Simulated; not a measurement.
Ca4Sb2O:
Space group I4/mmm (No. 139); a = 4.640 Å, b = 4.640 Å, c = 16.124 Å, α = 90.00°, β = 90.00°, γ = 90.00°

```
atom  site  symmetry       x       y       z
----  ----  --------  ------  ------  ------
Ca      4e       4mm  0.0000  0.0000  0.3351
Ca      4c      mmm.  0.0000  0.5000  0.0000
Sb      4e       4mm  0.0000  0.0000  0.1395
O       2b     4/mmm  0.0000  0.0000  0.5000
```
(The calculation used a cell of 7 atoms; values per cell refer to that cell.)

Relaxed at zero pressure with the unnamed program at the PBEsol level (PAW).

Task: The volume is lowered by 6 % and shape and atoms relax at that volume. What pressure results, and how do the axes share the change?

Result: 3.8 GPa; a -1.9 %, b -1.9 %, c -2.2 %; the energy rises by 17 meV/atom.

Task: The gap sampled on the k-mesh is 0.81 eV before. And after?

Result: 0.69 eV.

Task: Give the new structure.

Result: 
Space group I4/mmm (No. 139); a = b = 4.5496 Å, c = 15.7633 Å, α = β = γ = 90.00°

| atom | site | symmetry | x | y | z |
|---|---|---|---|---|---|
| Ca | 4e | 4mm | 0.0000 | 0.0000 | 0.3351 |
| Ca | 4c | mmm. | 0.0000 | 0.5000 | 0.0000 |
| Sb | 4e | 4mm | 0.0000 | 0.0000 | 0.1404 |
| O | 2b | 4/mmm | 0.0000 | 0.0000 | 0.5000 |

The phase is kept; no other phase was compared at this pressure.

The workflow started from a Materials Project entry (that database holds measured and hypothetical structures alike); the Crystallography Open Database files this formula in space group No. 139, but the cells were not matched. Whether it is the stable phase at ambient conditions was not checked. The PBEsol relaxation kept the symmetry of its start; whether a distortion lowers the energy is not shown. Spin–orbit coupling is left out wherever it is not named.

Potentials: the later of the program's two PAW sets.
